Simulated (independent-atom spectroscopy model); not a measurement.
## Angle-resolved photoemission from 15 nm Nb₂O₅ on SrTiO₃

Simulated: angle-resolved photoelectron peak ratio of a uniform film on a substrate, with effective attenuation lengths from TPP-2M inelastic mean free paths (nominal band gaps) corrected for elastic scattering by the single-scattering albedo, Dirac-Hartree-Slater cross sections, magic-angle geometry in the dipole approximation. Angles are from the surface normal. Film Nb₂O₅ (4.55 g/cm³) on SrTiO₃ (5.12 g/cm³), photon energy 9251.7 eV, peaks Nb 2p3/2 (film) and Ti 1s (substrate).

Attenuation lengths: 9.19 nm for the film peak in the film, 6.06 nm for the substrate peak in the film and 5.83 nm in the substrate.

The ratio is R = R∞·[1 − exp(−d/(L_f cos θ))]/exp(−d/(L_s cos θ)), with L_f and L_s the first two lengths and R∞ = 0.9688 the ratio of the bulk signals, which holds the third.

```
emission angle (°)  film/substrate ratio
                 0                  9.25
                10                  9.67
                20                  11.1
                30                  14.3
                40                  21.6
                45                  28.9
                50                  41.9
                55                  68.2
```
